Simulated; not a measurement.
## How far is this Cd₂SeS from the hull?

Method: DFT PBE, scalar-relativistic, plane waves, PAW. All cells share a 420 eV cutoff and Γ-centred k meshes spaced at most about 0.3 Å⁻¹ (about 0.25 or finer for metals, 2π included). No spin polarisation.

The zero of energy is the elements' standard structures at the same level; no fitted shifts are applied.

These are static total energies at zero pressure. The reference forms of S and Se are held partly by dispersion forces, which this level lacks.

The competitors are the elements and 6 reference phases of this chemical system (from databases or known types: Cd2S, Cd2SeS, CdS, CdS2, CdSe, CdSe2), relaxed at the same level; other known phases may be missing.

The candidate was reached from: Ca2TlIn type (P4/mmm).

```xyz
4
Lattice="3.4333 0.0000 0.0000 0.0000 3.4333 0.0000 0.0000 0.0000 7.1776" Properties=species:S:1:pos:R:3 pbc="T T T"
Cd    0.0000    0.0000    5.5426
Cd    0.0000    0.0000    1.6350
Se    1.7167    1.7167    3.5888
S     1.7167    1.7167    0.0000
```

Question: Into what would it decompose?

Answer: Its formation energy is -0.030 eV/atom. The lowest competing mixture at this composition is this:

```tsv
phase	space group	source	share of atoms	ΔE_f (eV/atom)
CdS	P6_3mc (No. 186)	COD	0.5000	-0.660
CdSe	F-43m (No. 216)	Materials Project	0.5000	-0.633
```

The mixture lies at -0.647 eV/atom, and the candidate lies 0.62 eV/atom above it. The candidate matches no cell in the subsets of the Crystallography Open Database and the Materials Project at hand. The margin is far too high for a likely synthesis.
